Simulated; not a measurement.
Computed properties of MoPd

MoPd:
```
MoPd
1.0
    2.68274     0.00000     0.00000
    0.00000     2.68274     0.00000
    0.00000     0.00000     4.08596
Pd Mo
1 1
Direct
  0.00000   0.00000   0.00000
  0.50000   0.50000   0.50000
```

Space group P4/mmm (No. 123), L1₀ or tetragonal B2; conventional cell a = 2.6827 Å, b = 2.6827 Å, c = 4.0860 Å, α = 90.00°, β = 90.00°, γ = 90.00°.

Method: PBEsol in a plane-wave PAW code. Structure relaxed to zero pressure with the same functional. Other levels are named where they apply.

### Cell and energy

| Item | Value |
|---|---|
| Volume per atom | 14.70 Å³ |
| Density | 11.43 g/cm³ |
| Formation energy from the elements (no fitted shifts) | -1.1 kJ/mol of atoms |

### Electronic structure

| Property | Value |
|---|---|
| Electronic character | metallic (no gap) |
| Density of states at the Fermi level | 0.84 states/eV per atom (mean over ±0.08 eV) |
| Gap with spin–orbit coupling | none (metallic) |

### Mechanics

| Property | Value |
|---|---|
| Bulk modulus (Birch–Murnaghan fit) | 258 GPa |
| Pressure derivative B′ | 4.8 |
| Elastic constants (relaxed ions, GPa) | C11 = 505, C12 = 88.8, C13 = 183, C33 = 398, C44 = 158, C66 = 42.3 |
| Mechanical stability | stable (all eigenvalues of C positive) |
| Hill bulk and shear moduli | 258 and 117 GPa |
| Young's modulus | 305 GPa |
| Poisson's ratio | 0.30 |
| Debye temperature from the elastic constants | 435 K |

### Phonons

| Property | Value |
|---|---|
| Highest zone-centre frequency | 212 cm⁻¹ |
| Zone-centre stability | no imaginary mode at Γ |

The start of the workflow was typed in or built on a structure type; neither database checked (COD, Materials Project) lists it. Its standing as an ambient phase is unchecked. The cell was relaxed with PBEsol under the symmetry of its start. No spin polarisation was allowed. As this level gives no gap, shear constants depend on the k-mesh and smearing (Fermi–Dirac, 0.1 eV here). As this level gives no gap, phonon frequencies hold no LO–TO term and depend on the k-mesh and smearing (Fermi–Dirac, 0.1 eV here). Axis ratios of metals converge slowly with the k-mesh, so a and c are less sure than the volume. On the denser mesh and wider smearing of the elastic run this cell carries a stress of 0.3 GPa. The references are the lowest solids computed at this level, not always the standard phases. Spin–orbit coupling is left out wherever it is not named.

Potentials: the earlier of the program's two PAW sets. The files were generated under PBE; for other functionals the program regenerates the frozen cores, and for LDA and PBEsol the local potential too.
